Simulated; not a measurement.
Relaxed-ion elastic tensor of Ag₂F (anti-CdI2 type, P-3m1) in GPa (Voigt order), PBE (plane waves, PAW); density 8.38 g/cm³, 15.51 Å³ per atom.

```
92.9  55.7  70.4   4.9   0.0   0.0
55.7  92.9  70.4  -4.9   0.0   0.0
70.4  70.4   184   0.0   0.0   0.0
 4.9  -4.9   0.0  12.2   0.0   0.0
 0.0   0.0   0.0   0.0  12.2   4.9
 0.0   0.0   0.0   0.0   4.9  18.6
```

### Question
Is the crystal mechanically stable?

### Answer
Yes: the smallest eigenvalue of C is 9.6 GPa.

### Question
Work out the Voigt, Reuss and Hill averages.

### Answer
K_V = 84.7, K_R = 74.2, K_H = 79.5; G_V = 20.1, G_R = 15.0, G_H = 17.6 GPa.

### Question
Give Young's modulus, Poisson's ratio, Pugh's ratio and the universal anisotropy index.

### Answer
E = 9KG/(3K + G) = 49.1 GPa; ν = 0.40; K/G = 4.52 (ductile by the Pugh limit of 1.75); A_U = 5G_V/G_R + K_V/K_R − 6 = 1.83.

### Question
Estimate the sound speeds and the Debye temperature.

### Answer
v_l = √((K + 4G/3)/ρ) = 3500 m/s, v_t = √(G/ρ) = 1450 m/s, mean 1640 m/s; Θ = (h/k)(3n/4πV)^(1/3) v_m = 196 K.

### Question
Solve the Christoffel equation for the three sound speeds along x, y, z.

### Answer
Eigenvalues of C_ijkl n_j n_l equal ρv². In km/s, slowest first: x 1.07, 1.59, 3.33; y 1.19, 1.49, 3.34; z 1.21, 1.21, 4.68.

### Question
How much does each axis shrink under pressure?

### Answer
Linear compressibilities β_i = Σ_j S_ij (j = 1 to 3): x 6.5, y 6.5, z 0.46 per TPa.

The workflow started from a Materials Project entry (that database holds measured and hypothetical structures alike); the Crystallography Open Database files this formula in space group No. 164, but the cells were not matched. Whether it is the stable phase at ambient conditions was not checked. The cell was relaxed with PBE under the symmetry of its start; of distortions, only those at the zone centre were tested. The run is not spin-polarised. As this level gives no gap, shear constants depend on the k-mesh and smearing (Fermi–Dirac, 0.1 eV here).

Potentials: the later of the program's two PAW sets.
